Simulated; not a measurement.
The relaxed structure here is a generated cell of Sn: the first start was made by placing the elements on the sites of a structure type, and the end was not matched to a known phase here, so it may be hypothetical. Known forms of Sn include space group No. 141, 227.

One stationary structure of Sn. Level of theory: PBEsol (plane waves to 420 eV, PAW, scalar-relativistic).

```
CELL_PARAMETERS angstrom
      3.20433     0.00000     0.00000
     -1.60216     2.77503     0.00000
      0.00000     0.00000     3.02702
ATOMIC_POSITIONS crystal
  Sn 0.00000 0.00000 0.50000
```

Problem. Find the space group and the Wyckoff positions (tolerance 0.01 Å).

Solution. Space group P6/mmm (No. 191); a = b = 3.2043 Å, c = 3.0270 Å, α = β = 90.00°, γ = 120.00°

```tsv
atom	site	symmetry	x	y	z
Sn	1b	6/mmm	0.0000	0.0000	0.5000
```

This is the AFLOW prototype A_hP1_191_a (A_f, the simple hexagonal structure, known from tin-rich Hg–Sn alloys rather than from pure Sn).

Problem. Give the shortest distances between elements (the closest pairs, up to four, under 3.6 Å).

Solution. Sn–Sn 3.03 Å.

- Volume per atom: 26.92 Å³
- Density: 7.32 g/cm³
- Band gap: no gap (metallic)
- Density of states at the Fermi level: about 0.42 states/eV/atom (0.05 eV Fermi–Dirac broadening, 17×17×15 k-mesh)

No spin polarisation in the result.

The run could not lose the symmetry of its start: the end is stationary, and may be a saddle point rather than a minimum.

It was reached from a disturbed copy of a Fmmm (No. 69) cell, against which it lies -0.04 eV/atom.
